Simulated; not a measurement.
Input:

Input:
```yaml
crystal:
  lattice:
    - [3.2178251892, 0.0, 0.0]
    - [-1.6089125946, 2.7867183588, 0.0]
    - [0.0, 0.0, 12.9224067304]
  atoms:
    - { symbol: Sn, position: [0.3333333333, 0.6666666667, 0.75] }
    - { symbol: Sn, position: [0.6666666667, 0.3333333333, 0.25] }
    - { symbol: Mo, position: [0.3333333333, 0.6666666667, 0.0765030637] }
    - { symbol: Mo, position: [0.6666666667, 0.3333333333, 0.5765030637] }
    - { symbol: Mo, position: [0.6666666667, 0.3333333333, 0.9234969363] }
    - { symbol: Mo, position: [0.3333333333, 0.6666666667, 0.4234969363] }
    - { symbol: N, position: [0.0, 0.0, 0.0] }
    - { symbol: N, position: [0.0, 0.0, 0.5] }
kpoints:
  mp_grid: { grid: [26, 26, 6] }
hamiltonian:
  xc: pbesol
  pseudopotentials: { paw: { folder: ./paw }, kind: paw }
scf:
  occupations: { method: fermi_dirac, width: 0.1 }
elastic: { mode: relaxed_ion, stencil: two_point, amplitude: 0.005, f_tol: 0.0005 }
```

Output (shortened):

```
Pseudopotential: Sn, paw, valence charge 14
Pseudopotential: Mo, paw, valence charge 14
Pseudopotential: N, paw, valence charge 5
Functional definition: PBEsol
Crystal: 8 atoms, lattice volume = 115.877 Å³
Basis set: ecut = 420 eV, 2299 PW (Γ), exchange–correlation on 48×48×180 points (8 copies of the dense FFT grid, shifted against one another)
Bands: 57, of which v1, the nominal top of the filled ones, is band 47 counted from 1 (46 counted from 0)
Symmetry: 24 space group operations
Space group: P63/mmc (ITA 194), of the structure as read, at distance tolerance 4.9e-5 Å
k-points: 280 of 4056
the search or the solves at the SCF's close seem to have found levels that the self-consistency loop had missed (the run counts 4) …
SCF 1 converged in 13 iterations: F = -32247.927875 eV  dr2 = 3.38e-14
relax step   1: F+E_penalty+E_count = -32247.92787515 eV  Δ(F+E_penalty+E_count) = +0.000e0 eV  max|allowed force component| = 1.153e-2 eV/Å  Δτ_max = 0.0000 Å  (13 SCF iters, accepted)
Crystal: 8 atoms, lattice volume = 115.877 Å³
SCF 2 converged in 11 iterations: F = -32247.927884 eV  dr2 = 9.61e-15
relax step   2: F+E_penalty+E_count = -32247.92788425 eV  Δ(F+E_penalty+E_count) = -9.099e-6 eV  max|allowed force component| = 3.265e-3 eV/Å  Δτ_max = 0.0006 Å  (11 SCF iters, accepted)
Crystal: 8 atoms, lattice volume = 115.877 Å³
SCF 3 converged in 7 iterations: F = -32247.927885 eV  dr2 = 4.76e-14
relax step   3: F+E_penalty+E_count = -32247.92788504 eV  Δ(F+E_penalty+E_count) = -7.933e-7 eV  max|allowed force component| = 1.519e-6 eV/Å  Δτ_max = 0.0001 Å  (7 SCF iters, accepted)
Crystal: 8 atoms, lattice volume = 115.877 Å³
SCF 4 converged in 13 iterations: F = -32247.927885 eV  dr2 = 1.06e-19
Crystal: 8 atoms, lattice volume = 115.298 Å³
Basis set: ecut = 420 eV, 2291 PW (Γ), exchange–correlation on 48×48×180 points (8 copies of the dense FFT grid, shifted against one another)
Symmetry: 8 space group operations
k-points: 732 of 4056
SCF 5 converged in 11 iterations: F = -32247.924247 eV  dr2 = 9.85e-14
relax step   1: F+E_penalty+E_count = -32247.92424737 eV  Δ(F+E_penalty+E_count) = +0.000e0 eV  max|allowed force component| = 7.362e-2 eV/Å  Δτ_max = 0.0000 Å  (11 SCF iters, accepted)
Crystal: 8 atoms, lattice volume = 115.298 Å³
SCF 6 converged in 10 iterations: F = -32247.924749 eV  dr2 = 3.06e-14
relax step   2: F+E_penalty+E_count = -32247.92474934 eV  Δ(F+E_penalty+E_count) = -5.020e-4 eV  max|allowed force component| = 1.909e-2 eV/Å  Δτ_max = 0.0033 Å  (10 SCF iters, accepted)
Crystal: 8 atoms, lattice volume = 115.298 Å³
SCF 7 converged in 8 iterations: F = -32247.924794 eV  dr2 = 2.24e-14
relax step   3: F+E_penalty+E_count = -32247.92479429 eV  Δ(F+E_penalty+E_count) = -4.495e-5 eV  max|allowed force component| = 8.062e-3 eV/Å  Δτ_max = 0.0009 Å  (8 SCF iters, accepted)
Crystal: 8 atoms, lattice volume = 115.298 Å³
SCF 8 converged in 9 iterations: F = -32247.924809 eV  dr2 = 1.59e-14
relax step   4: F+E_penalty+E_count = -32247.92480876 eV  Δ(F+E_penalty+E_count) = -1.447e-5 eV  max|allowed force component| = 4.375e-4 eV/Å  Δτ_max = 0.0012 Å  (9 SCF iters, accepted)
Crystal: 8 atoms, lattice volume = 115.298 Å³
SCF 9 converged in 12 iterations: F = -32247.924809 eV  dr2 = 3.78e-19
Crystal: 8 atoms, lattice volume = 116.457 Å³
Basis set: ecut = 420 eV, 2315 PW (Γ), exchange–correlation on 48×48×180 points (8 copies of the dense FFT grid, shifted against one another)
SCF 10 converged in 12 iterations: F = -32247.926287 eV  dr2 = 1.14e-14
relax step   1: F+E_penalty+E_count = -32247.92628745 eV  Δ(F+E_penalty+E_count) = +0.000e0 eV  max|allowed force component| = 6.996e-2 eV/Å  Δτ_max = 0.0000 Å  (12 SCF iters, accepted)
Crystal: 8 atoms, lattice volume = 116.457 Å³
SCF 11 converged in 10 iterations: F = -32247.926792 eV  dr2 = 2.70e-14
relax step   2: F+E_penalty+E_count = -32247.92679184 eV  Δ(F+E_penalty+E_count) = -5.044e-4 eV  max|allowed force component| = 2.403e-3 eV/Å  Δτ_max = 0.0049 Å  (10 SCF iters, accepted)
Crystal: 8 atoms, lattice volume = 116.457 Å³
SCF 12 converged in 8 iterations: F = -32247.926793 eV  dr2 = 1.91e-14
relax step   3: F+E_penalty+E_count = -32247.92679304 eV  Δ(F+E_penalty+E_count) = -1.207e-6 eV  max|allowed force component| = 9.483e-5 eV/Å  Δτ_max = 0.0005 Å  (8 SCF iters, accepted)
Crystal: 8 atoms, lattice volume = 116.457 Å³
SCF 13 converged in 12 iterations: F = -32247.926793 eV  dr2 = 1.30e-18
Crystal: 8 atoms, lattice volume = 115.298 Å³
Basis set: ecut = 420 eV, 2275 PW (Γ), exchange–correlation on 48×48×180 points (8 copies of the dense FFT grid, shifted against one another)
SCF 14 converged in 11 iterations: F = -32247.925297 eV  dr2 = 3.70e-14
relax step   1: F+E_penalty+E_count = -32247.92529708 eV  Δ(F+E_penalty+E_count) = +0.000e0 eV  max|allowed force component| = 5.995e-2 eV/Å  Δτ_max = 0.0000 Å  (11 SCF iters, accepted)
Crystal: 8 atoms, lattice volume = 115.298 Å³
SCF 15 converged in 9 iterations: F = -32247.925557 eV  dr2 = 2.20e-14
relax step   2: F+E_penalty+E_count = -32247.92555716 eV  Δ(F+E_penalty+E_count) = -2.601e-4 eV  max|allowed force component| = 1.604e-3 eV/Å  Δτ_max = 0.0022 Å  (9 SCF iters, accepted)
Crystal: 8 atoms, lattice volume = 115.298 Å³
SCF 16 converged in 7 iterations: F = -32247.925557 eV  dr2 = 5.75e-14
relax step   3: F+E_penalty+E_count = -32247.92555734 eV  Δ(F+E_penalty+E_count) = -1.869e-7 eV  max|allowed force component| = 3.297e-6 eV/Å  Δτ_max = 0.0001 Å  (7 SCF iters, accepted)
Crystal: 8 atoms, lattice volume = 115.298 Å³
SCF 17 converged in 11 iterations: F = -32247.925557 eV  dr2 = 8.55e-18
Crystal: 8 atoms, lattice volume = 116.457 Å³
SCF 18 converged in 11 iterations: F = -32247.924129 eV  dr2 = 5.81e-14
relax step   1: F+E_penalty+E_count = -32247.92412914 eV  Δ(F+E_penalty+E_count) = +0.000e0 eV  max|allowed force component| = 5.881e-2 eV/Å  Δτ_max = 0.0000 Å  (11 SCF iters, accepted)
Crystal: 8 atoms, lattice volume = 116.457 Å³
SCF 19 converged in 9 iterations: F = -32247.924393 eV  dr2 = 3.89e-14
relax step   2: F+E_penalty+E_count = -32247.92439315 eV  Δ(F+E_penalty+E_count) = -2.640e-4 eV  max|allowed force component| = 2.964e-3 eV/Å  Δτ_max = 0.0021 Å  (9 SCF iters, accepted)
Crystal: 8 atoms, lattice volume = 116.457 Å³
SCF 20 converged in 8 iterations: F = -32247.924394 eV  dr2 = 9.25e-15
relax step   3: F+E_penalty+E_count = -32247.92439382 eV  Δ(F+E_penalty+E_count) = -6.700e-7 eV  max|allowed force component| = 8.005e-6 eV/Å  Δτ_max = 0.0001 Å  (8 SCF iters, accepted)
Crystal: 8 atoms, lattice volume = 116.457 Å³
SCF 21 converged in 13 iterations: F = -32247.924394 eV  dr2 = 1.08e-18
Crystal: 8 atoms, lattice volume = 115.877 Å³
Basis set: ecut = 420 eV, 2297 PW (Γ), exchange–correlation on 48×48×180 points (8 copies of the dense FFT grid, shifted against one another)
Symmetry: 4 space group operations
k-points: 1068 of 4056
SCF 22 converged in 10 iterations: F = -32247.927106 eV  dr2 = 3.23e-14
relax step   1: F+E_penalty+E_count = -32247.92710628 eV  Δ(F+E_penalty+E_count) = +0.000e0 eV  max|allowed force component| = 3.945e-2 eV/Å  Δτ_max = 0.0000 Å  (10 SCF iters, accepted)
Crystal: 8 atoms, lattice volume = 115.877 Å³
SCF 23 converged in 8 iterations: F = -32247.927278 eV  dr2 = 8.52e-15
relax step   2: F+E_penalty+E_count = -32247.92727850 eV  Δ(F+E_penalty+E_count) = -1.722e-4 eV  max|allowed force component| = 2.587e-2 eV/Å  Δτ_max = 0.0013 Å  (8 SCF iters, accepted)
Crystal: 8 atoms, lattice volume = 115.877 Å³
SCF 24 converged in 8 iterations: F = -32247.927404 eV  dr2 = 3.60e-14
relax step   3: F+E_penalty+E_count = -32247.92740417 eV  Δ(F+E_penalty+E_count) = -1.257e-4 eV  max|allowed force component| = 4.638e-4 eV/Å  Δτ_max = 0.0025 Å  (8 SCF iters, accepted)
Crystal: 8 atoms, lattice volume = 115.877 Å³
SCF 25 converged in 12 iterations: F = -32247.927404 eV  dr2 = 3.74e-18
Crystal: 8 atoms, lattice volume = 115.877 Å³
SCF 26 converged in 10 iterations: F = -32247.927106 eV  dr2 = 3.24e-14
relax step   1: F+E_penalty+E_count = -32247.92710628 eV  Δ(F+E_penalty+E_count) = +0.000e0 eV  max|allowed force component| = 3.945e-2 eV/Å  Δτ_max = 0.0000 Å  (10 SCF iters, accepted)
Crystal: 8 atoms, lattice volume = 115.877 Å³
SCF 27 converged in 9 iterations: F = -32247.927404 eV  dr2 = 2.28e-14
relax step   2: F+E_penalty+E_count = -32247.92740380 eV  Δ(F+E_penalty+E_count) = -2.975e-4 eV  max|allowed force component| = 2.213e-3 eV/Å  Δτ_max = 0.0038 Å  (9 SCF iters, accepted)
Crystal: 8 atoms, lattice volume = 115.877 Å³
SCF 28 converged in 9 iterations: F = -32247.927404 eV  dr2 = 5.55e-15
relax step   3: F+E_penalty+E_count = -32247.92740422 eV  Δ(F+E_penalty+E_count) = -4.224e-7 eV  max|allowed force component| = 3.052e-4 eV/Å  Δτ_max = 0.0003 Å  (9 SCF iters, accepted)
Crystal: 8 atoms, lattice volume = 115.877 Å³
SCF 29 converged in 12 iterations: F = -32247.927404 eV  dr2 = 5.74e-19
SCF converged after 13 iterations
Stability not checked: this state was not tested for a lower state beside it, because too few of the mixer's solves of this state at the end of the SCF gave a …
Free energy (F): -32247.927885 eV
Harris-Foulkes:  -32247.927885 eV  (|F-HF|=0.00e0)
Internal energy: -32247.744832 eV  (E = F + TS)
E sigma→0 (E₀):  -32247.836358 eV
Entropy (-TS):   -0.183053 eV (-22.882 meV/atom)
Fermi energy:    18.417834 eV
--- Per-component energies (eV) ---
  E_band       = -278.317314
  E_kinetic    = 2294.998712
  E_local      = -5600.304929  (includes V_loc(G=0)·N_el)
  E_nonlocal   = 972.064766
  E_hartree    = 2290.855439
  E_xc         = -1070.689861
  E_vxc        = -1191.515585  (∫ρ·V_xc dr)
  E_paw        = -21459.038619  (= ΣΔE_a)
  E_vpaw       = -1335.273685  (= ΣTr[D̂ρ^β])
  E_aug_tail   = 0.002531  (compensation charges beyond the density's cutoff)
  E_ewald      = -9677.095946
  E_core_change = 1.463076  (= ΣΔE_core)
  E_smearing   = -0.183053  (= −TS)
  E_closure    = 0.000000  (closes the sum)
  Σ components = -32247.927885   (vs F -32247.927885, Δ=0.00e0)
--- Forces (eV/Å), atoms counted from 1 ---
  atom   1  Sn     0.00000000     0.00000000     0.00000000
  atom   2  Sn     0.00000000     0.00000000     0.00000000
  atom   3  Mo     0.00000000     0.00000000    -0.00000147
  atom   4  Mo     0.00000000     0.00000000    -0.00000147
  atom   5  Mo     0.00000000     0.00000000     0.00000147
  atom   6  Mo     0.00000000     0.00000000     0.00000147
  atom   7  N      0.00000000     0.00000000     0.00000000
  atom   8  N      0.00000000     0.00000000     0.00000000
  max |Σ_I F_I| component: 4.63e-17 eV/Å
--- Stress (GPa, compression-positive) ---
        0.273914       0.000000       0.000000
        0.000000       0.273914       0.000000
        0.000000       0.000000      -0.169995
  P = ⅓ Tr σ = 0.1259 GPa (1.259 kbar)
--- Band table (eV; the first three rows and the last of 280) ---
  k-point 0: bands = ["-43.0467", "-43.0466", "-42.8490", "-42.8488", "-17.5454", "-17.5405", "-17.1113", "-17.1113", "-17.1113", "-17.1113", "-16.9011", "-16.9011", "-16.9011", "-16.9011", "-16.7138", "-16.7080", "-3.2178", "-3.2178", "-3.2177", "-3.2177", …
  k-point 1: bands = ["-43.0467", "-43.0466", "-42.8489", "-42.8488", "-17.5450", "-17.5408", "-17.1113", "-17.1113", "-17.1113", "-17.1113", "-16.9011", "-16.9011", "-16.9011", "-16.9011", "-16.7134", "-16.7084", "-3.2178", "-3.2178", "-3.2177", "-3.2177", …
  k-point 2: bands = ["-43.0467", "-43.0466", "-42.8489", "-42.8489", "-17.5441", "-17.5417", "-17.1113", "-17.1113", "-17.1113", "-17.1113", "-16.9011", "-16.9011", "-16.9011", "-16.9011", "-16.7124", "-16.7095", "-3.2178", "-3.2178", "-3.2177", "-3.2177", …
  k-point 279: bands = ["-42.9123", "-42.9123", "-42.9033", "-42.9033", "-17.5612", "-17.5612", "-17.4905", "-17.4905", "-17.4841", "-17.4841", "-17.0318", "-17.0318", "-16.8157", "-16.8157", "-16.8008", "-16.8008", "-3.1336", "-3.1336", "-3.1040", "-3.1040", …
--- Elastic constants: 3 strain directions × 2 members + reference (group order 24) ---
  dense FFT box of the reference and of every strained cell: 24×24×90
  strains applied: 11, 33, 23; error gains …
  reference relaxed by the batch: 3 steps …
  largest displacement 4.3e-4 Å; the constants are those of the deck's cell at these positions:
  atoms:
    - { symbol: Sn, position: [0.33333333333333326, 0.6666666666666665, 0.75] }
    - { symbol: Sn, position: [0.6666666666666666, 0.33333333333333326, 0.25] }
    - { symbol: Mo, position: [0.33333333333333326, 0.6666666666666665, 0.07653625803556136] }
    - { symbol: Mo, position: [0.6666666666666666, 0.33333333333333326, 0.5765362580355614] }
    - { symbol: Mo, position: [0.6666666666666666, 0.33333333333333326, 0.9234637419644387] }
    - { symbol: Mo, position: [0.33333333333333326, 0.6666666666666665, 0.4234637419644387] }
    - { symbol: N, position: [0.0, 0.0, 0.0] }
    - { symbol: N, position: [0.0, 0.0, 0.5] }
  C = ∂σ_k/∂η_j (tension-positive GPa; Voigt order 11 22 33 23 13 12):
       230.443    204.816    138.069      0.000      0.000      0.000
       204.816    230.443    138.069      0.000      0.000      0.000
       137.614    137.614    321.447      0.000      0.000      0.000
         0.000      0.000      0.000     52.695      0.000      0.000
         0.000      0.000      0.000      0.000     52.695      0.000
         0.000      0.000      0.000      0.000      0.000     12.814
  reference stress σ⁰ (GPa):     -0.274     -0.274      0.170      0.000      0.000      0.000
  moduli (Voigt/Reuss/Hill, GPa): K = 193.70/193.46/193.58   G = 43.76/24.34/34.05   E = 96.49   ν = 0.417
  mechanically stable: yes (min eigenvalue of sym C = 12.81 GPa)
  strain η (Voigt 11):  stress-route row diagonal C_11 = 230.44 GPa, energy-path curvature d²(F+E_count+ΔE)/dδ²/Ω₀ = 230.37 GPa
         δ    σ_11 (GPa)             F (eV)   n_scf  n_hpsi   n_pw
    -5.000e-3      -1.4268      -32247.9248088      12  751179   2296   relax 4 steps, max|allowed force component| 4.38e-4 eV/Å
     5.000e-3       0.8777      -32247.9267930      12  751263   2340   relax 3 steps, max|allowed force component| 9.48e-5 eV/Å
  strain η (Voigt 33):  stress-route row diagonal C_33 = 321.45 GPa, energy-path curvature d²(F+E_count+ΔE)/dδ²/Ω₀ = 321.45 GPa
         δ    σ_33 (GPa)             F (eV)   n_scf  n_hpsi   n_pw
    -5.000e-3      -1.4636      -32247.9255573      11  271311   2310   relax 3 steps, max|allowed force component| 3.30e-6 eV/Å
     5.000e-3       1.7509      -32247.9243938      13  303755   2348   relax 3 steps, max|allowed force component| 8.00e-6 eV/Å
  strain η (Voigt 23):  stress-route row diagonal C_44 = 52.69 GPa, energy-path curvature d²(F+E_count+ΔE)/dδ²/Ω₀ = 52.73 GPa
         δ    σ_23 (GPa)             F (eV)   n_scf  n_hpsi   n_pw
    -5.000e-3      -0.2635      -32247.9274042      12  1096838   2328   relax 3 steps, max|allowed force component| 4.64e-4 eV/Å
     5.000e-3       0.2634      -32247.9274042      12  1098272   2328   relax 3 steps, max|allowed force component| 3.05e-4 eV/Å
```

Cost: roughly 100 core-minutes on shared cores.

Space group P6_3/mmc. The start of the workflow was typed in or built on a structure type; neither database checked (COD, Materials Project) lists it. Its standing as an ambient phase is unchecked. Symmetry was held in the PBEsol relaxation; whether a distortion lowers the energy is not shown. No spin polarisation was allowed. As this level gives no gap, shear constants depend on the k-mesh and smearing (Fermi–Dirac, 0.1 eV here). Scalar-relativistic: spin–orbit coupling is off unless named, which matters more the heavier the elements.

Potentials: the earlier of the program's two PAW sets. The files were generated under PBE; for other functionals the program regenerates the frozen cores, and for LDA and PBEsol the local potential too.

The program is a plane-wave DFT code.
